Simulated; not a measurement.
Each is relaxed and computed with an electronic-structure code at the r²SCAN level (PAW). Which is the only metal?
A) AlN, rock salt
B) TiC, rock salt
C) PbS, rock salt
D) TiO2, P3_121 (Ti on 3a, O on 6c)

B, TiC, rock salt. TiC: metal; PbS: gap 0.70 eV; AlN: gap 5.52 eV (indirect); TiO2: gap 4.06 eV (direct). Not the usual ambient phase: AlN, rock salt; TiO2, P3_121 (Ti on 3a, O on 6c). Unstable at this level: TiO2, P3_121 (Ti on 3a, O on 6c). All cells were relaxed under the symmetry of their starts (and spin orders); stability against distortions was not tested throughout. Rows with no word on spin ran without spin polarisation. Scalar-relativistic: spin–orbit coupling is off unless named, which matters more the heavier the elements.

Potentials: the earlier of the program's two PAW sets. The files were generated under PBE; for other functionals the program regenerates the frozen cores, and for LDA and PBEsol the local potential too.
